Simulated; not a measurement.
MgSnN2:
```xyz
16
Lattice="5.9121 0.0000 0.0000 0.0000 6.8847 0.0000 0.0000 0.0000 5.4770" Properties=species:S:1:pos:R:3 pbc="T T T"
Mg     3.4481     6.0274     5.4381
Mg     2.4641     0.8573     2.6996
Mg     5.4201     2.5851     2.6996
Mg     0.4920     4.2996     5.4381
Sn     3.4480     2.5767     5.4536
Sn     2.4641     4.3080     2.7151
Sn     5.4202     6.0190     2.7151
Sn     0.4919     0.8657     5.4536
N      3.4209     2.6010     2.0547
N      2.4912     4.2837     4.7932
N      5.4473     6.0433     4.7932
N      0.4649     0.8414     2.0547
N      3.4592     6.0074     2.0660
N      2.4530     0.8773     4.8045
N      5.4090     2.5650     4.8045
N      0.5031     4.3197     2.0660
```

x, y and z are the axes in which the lattice vectors are written.

Task: Give the proper piezoelectric stress tensor with relaxed ions from PBEsol (plane waves, PAW).

Result: In C/m², rows x, y, z, Voigt columns; mesh uncertainty up to 0.01.
```
 0.00   0.00   0.00   0.00  -0.40   0.00
 0.00   0.00   0.00  -0.36   0.00   0.00
-0.54  -0.60   1.34   0.00   0.00   0.00
```

The elastic tensor of the same run (GPa):

```
 220  97.5  78.3   0.0   0.0   0.0
97.5   207  80.0   0.0   0.0   0.0
78.3  80.0   207   0.0   0.0   0.0
 0.0   0.0   0.0  60.2   0.0   0.0
 0.0   0.0   0.0   0.0  55.4   0.0
 0.0   0.0   0.0   0.0   0.0  63.3
```

Task: Convert to strain constants d = e·S.

Result: In pC/N:
```
 0.0   0.0   0.0   0.0  -7.3   0.0
 0.0   0.0   0.0  -5.9   0.0   0.0
-3.8  -4.9   9.8   0.0   0.0   0.0
```

Space group Pna2_1. The cell was relaxed with PBEsol under the symmetry of its start. Signs of piezoelectric constants follow the polarity of the cell as given. Scalar-relativistic: spin–orbit coupling is off unless named, which matters more the heavier the elements.

Potentials: the later of the program's two PAW sets.
